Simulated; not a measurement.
Input:

Input:
```yaml
crystal:
  lattice:
    - [0.0, 2.9840117227, 2.9840117227]
    - [2.9840117227, 0.0, 2.9840117227]
    - [2.9840117227, 2.9840117227, 0.0]
  atoms:
    - { symbol: S, position: [0.0, 0.0, 0.0] }
    - { symbol: Pb, position: [0.5, 0.5, 0.5] }
kpoints:
  mp_grid: { grid: [6, 6, 6] }
  band_path:
    path:
      - [[0.0, 0.0, 0.0], [0.5, 0.0, 0.5], [0.625, 0.25, 0.625]]  # Γ-X-U
      - [[0.375, 0.375, 0.75], [0.0, 0.0, 0.0], [0.5, 0.5, 0.5], [0.5, 0.25, 0.75], [0.5, 0.0, 0.5]]  # K-Γ-L-W-X
    npoints: 5
hamiltonian:
  xc: hse06
  pseudopotentials: { kind: paw }
scf:
  n_extra_bands: 8
  occupations: { method: fixed }
checkpoint: { write: static.run }
output:
  forces: true
  stress: true
  eigenvalues: true
  dos:
    e_range: [-15.0, 12.0]
    de: 0.05
    projected: { site_lists: { cell: [Pb, S] } }
```

Output (shortened):

```
WARN output.stress: scf.convergence.dr2_threshold = 1e-7 eV (the SCF's general default) is looser than the 2e-10 eV advised for a printed stress (1e-10 eV for …
WARN output.stress: scf.exx.energy_threshold = 1e-6 eV is looser than the 2e-8 eV advised for a stress under a hybrid functional (1e-8 eV for each atom of the …
Pseudopotential: S, paw, valence charge 6
Pseudopotential: Pb, paw, valence charge 14
Functional definition: HSE06
davidson cushion auto → on  (no smearing: the cushion is to keep the highest requested band from converging to the state above it …
Crystal: 2 atoms, lattice volume = 53.141 Å³
Basis set: ecut = 420 eV, 1037 PW (Γ), exchange–correlation on 60×60×60 points (8 copies of the dense FFT grid, shifted against one another)
Bands: 18, of which v1, the nominal top of the filled ones, is band 10 counted from 1 (9 counted from 0)
Symmetry: 48 space group operations
Space group: Fm-3m (ITA 225), of the structure as read, at distance tolerance 3.8e-5 Å
k-points: 16 of 216
SCF iter   1: F=—  HF=-12809.568590 eV  |F-HF|=—  |Δ(HF+E_count)|=         —  Δρ=8.08e-4  dr2=2.28e-4  ethr=1.77e-3  ⟨swp⟩=9.1  Hψ=1506  notcnv=0
preconditioner: auto → none
SCF iter   2: F=—  HF=-12809.568812 eV  |F-HF|=—  |Δ(HF+E_count)|=   2.22e-4  Δρ=3.34e-4  dr2=3.18e-5  ethr=1.14e-6  ⟨swp⟩=5.7  Hψ=1147  notcnv=0
iter 3 solved again at ethr=9.89e-9 eV; its pass at ethr=1.59e-7 eV (dr2=1.98e-6 eV) is discarded
SCF iter   3: F=-12809.568853 eV  HF=-12809.568849 eV  |F-HF|=4.31e-6  |Δ(HF+E_count)|=   3.71e-5  Δρ=8.80e-5  dr2=1.93e-6  ethr=9.89e-9  ⟨swp⟩=2.2  Hψ=1449  notcnv=0
SCF 1 stopped early in 3 iterations: F = -12809.568853 eV  dr2 = 1.93e-6
Crystal: 2 atoms, lattice volume = 53.141 Å³
Exchange kernel: α = 0.2500, screened, ω = 0.2079 Å⁻¹, Wigner–Seitz truncation, v(0) = 1046.8011 eV·Å³, q-mesh 6×6×6, nearest image of the exchange supercell L …
Frozen-core exchange: fock
SCF iter   1: F=—  HF=-12813.690438 eV  |F-HF|=—  |Δ(HF+E_count)|=         —  Δρ=5.73e-3  dr2=1.46e-2  ethr=9.66e-8  ⟨swp⟩=8.9  Hψ=1962  notcnv=0
preconditioner: auto → none
SCF iter   2: F=—  HF=-12813.685691 eV  |F-HF|=—  |Δ(HF+E_count)|=   4.75e-3  Δρ=1.96e-3  dr2=1.98e-3  ethr=9.66e-8  ⟨swp⟩=5.1  Hψ=1290  notcnv=0
SCF iter   3: F=—  HF=-12813.690142 eV  |F-HF|=—  |Δ(HF+E_count)|=   4.45e-3  Δρ=1.06e-3  dr2=8.97e-4  ethr=9.66e-8  ⟨swp⟩=4.9  Hψ=1181  notcnv=0
SCF iter   4: F=—  HF=-12813.689870 eV  |F-HF|=—  |Δ(HF+E_count)|=   2.72e-4  Δρ=2.09e-4  dr2=3.87e-5  ethr=9.66e-8  ⟨swp⟩=4.8  Hψ=1176  notcnv=0
SCF iter   5: F=—  HF=-12813.689914 eV  |F-HF|=—  |Δ(HF+E_count)|=   4.35e-5  Δρ=1.18e-4  dr2=1.31e-5  ethr=9.66e-8  ⟨swp⟩=3.9  Hψ=827  notcnv=0
SCF iter   6: F=-12813.689911 eV  HF=-12813.689911 eV  |F-HF|=2.40e-8  |Δ(HF+E_count)|=   2.60e-6  Δρ=3.02e-5  dr2=2.16e-6  ethr=5.60e-8  ⟨swp⟩=3.0  Hψ=683  notcnv=0
SCF 2 stopped early in 6 iterations: F = -12813.689911 eV  dr2 = 2.16e-6
hybrid outer 1: dexx = +5.041e-3 eV, tail = 1.15e-5 eV
Crystal: 2 atoms, lattice volume = 53.141 Å³
Exchange kernel: α = 0.2500, screened, ω = 0.2079 Å⁻¹, Wigner–Seitz truncation, v(0) = 1046.8011 eV·Å³, q-mesh 6×6×6, nearest image of the exchange supercell L …
Frozen-core exchange: fock
SCF iter   1: F=—  HF=-12813.689784 eV  |F-HF|=—  |Δ(HF+E_count)|=         —  Δρ=3.44e-5  dr2=8.55e-7  ethr=2.87e-7  ⟨swp⟩=2.4  Hψ=650  notcnv=0
preconditioner: auto → none
SCF iter   2: F=—  HF=-12813.689784 eV  |F-HF|=—  |Δ(HF+E_count)|=  3.46e-11  Δρ=6.88e-6  dr2=3.39e-8  ethr=4.10e-9  ⟨swp⟩=4.0  Hψ=1001  notcnv=0
SCF iter   3: F=-12813.689784 eV  HF=-12813.689784 eV  |F-HF|=1.81e-9  |Δ(HF+E_count)|=   8.14e-8  Δρ=2.93e-6  dr2=2.96e-9  ethr=6.19e-11  ⟨swp⟩=4.4  Hψ=1071  notcnv=0
SCF 3 converged in 3 iterations: F = -12813.689784 eV  dr2 = 2.96e-9
  Residual-converged pass: ⟨swp⟩=2.1  Hψ=513  notcnv=0  max |occ|·‖R‖ = 2.2e-6 eV (tolerance 2.4e-6 eV)  dr2=2.97e-9  dr2_onsite=7.97e-10  max |Δocc| = 0.0e0
hybrid outer 2: dexx = +6.918e-8 eV, tail = 9.47e-9 eV, Δε = 2.75e-3 eV (about 1.13e-4 eV left of the loop's levels)
the search or the solves at the SCF's close seem to have found levels that the self-consistency loop had missed (the run counts 1) …
NSCF: frozen V_eff on 32 k-points
hybrid SCF converged: 2 outer / 9 inner (+3 warm-up), last move |dexx| = 6.92e-8 eV, tail = 9.47e-9 eV
Stability not checked (fock_operator)
Free energy (F): -12813.689784 eV
Frozen-core exchange: fock
Harris-Foulkes:  -12813.689784 eV  (|F-HF|=1.81e-9)
Internal energy: -12813.689784 eV  (E = F + TS)
E sigma→0 (E₀):  -12813.689784 eV
Fermi energy:    7.862895 eV
--- Per-component energies (eV) ---
  E_band       = -89.739428
  E_kinetic    = 392.266886
  E_local      = -1234.644036  (includes V_loc(G=0)·N_el)
  E_nonlocal   = 378.380252
  E_hartree    = 481.038567
  E_xc         = -254.031940
  E_vxc        = -176.351365  (∫ρ·V_xc dr)
  E_exx        = -42.506807  (= α·E_x^exact, valence–valence)
  E_paw        = -11030.335438  (= ΣΔE_a)
  E_vpaw       = -326.456701  (= ΣTr[D̂ρ^β])
  E_aug_tail   = 0.000049  (compensation charges beyond the density's cutoff)
  E_ewald      = -1504.094879
  E_core_change = 0.237563  (= ΣΔE_core)
  E_smearing   =  0.000000  (= −TS)
  E_closure    =  0.000000  (closes the sum)
  Σ components = -12813.689784   (vs F -12813.689784, Δ=-1.82e-12)
  [band-id]    e_kinetic+e_local+e_nonlocal+2·e_hartree+e_vxc+2·e_exx+e_vpaw+e_augmentation_tail = -89.741396   (vs E_band -89.739428, Δ=-1.97e-3)
--- Forces (eV/Å), atoms counted from 1 ---
  atom   1  S      0.00000000     0.00000000     0.00000000
  atom   2  Pb     0.00000000     0.00000000     0.00000000
  max |Σ_I F_I| component: 0.0 eV/Å
--- Stress (GPa, compression-positive) ---
        0.000128       0.000000       0.000000
        0.000000       0.000128       0.000000
        0.000000       0.000000       0.000128
  P = ⅓ Tr σ = 0.0001 GPa (0.001 kbar)
--- Band table (eV; the first three rows and the last of 16) ---
  k-point 0: bands = ["-10.7019", "-10.7019", "-10.7019", "-10.6998", "-10.6998", "-7.0924", "1.4356", "5.4223", "5.4223", "5.4223", "13.8607", "13.8607", "13.8607", "15.3358", "15.3358", "15.3358", "17.2501", "17.8102"]
  k-point 1: bands = ["-10.7085", "-10.7085", "-10.7010", "-10.6911", "-10.6911", "-6.8490", "0.5753", "5.4998", "5.4998", "6.0831", "11.9253", "12.5712", "12.5712", "15.2606", "15.9732", "15.9732", "19.1508", "19.5195"]
  k-point 2: bands = ["-10.7251", "-10.7251", "-10.6999", "-10.6702", "-10.6702", "-6.2402", "-0.9060", "5.6938", "5.6938", "7.1295", "9.8347", "11.0203", "11.0203", "15.9776", "17.4506", "17.4506", "21.0188", "22.4621"]
  k-point 15: bands = ["-10.8251", "-10.7064", "-10.6938", "-10.6666", "-10.6457", "-5.3454", "-0.4611", "2.5837", "3.5062", "5.8788", "11.6543", "12.8077", "13.7609", "15.5565", "18.4366", "20.6308", "21.1233", "21.9988"]
```

Cost: about 8 core-minutes (a rough figure) on shared cores.

The cell was relaxed with HSE06 under the symmetry of its start. Spin–orbit coupling is left out wherever it is not named.

Potentials: the later of the program's two PAW sets.

The program is a plane-wave DFT code.
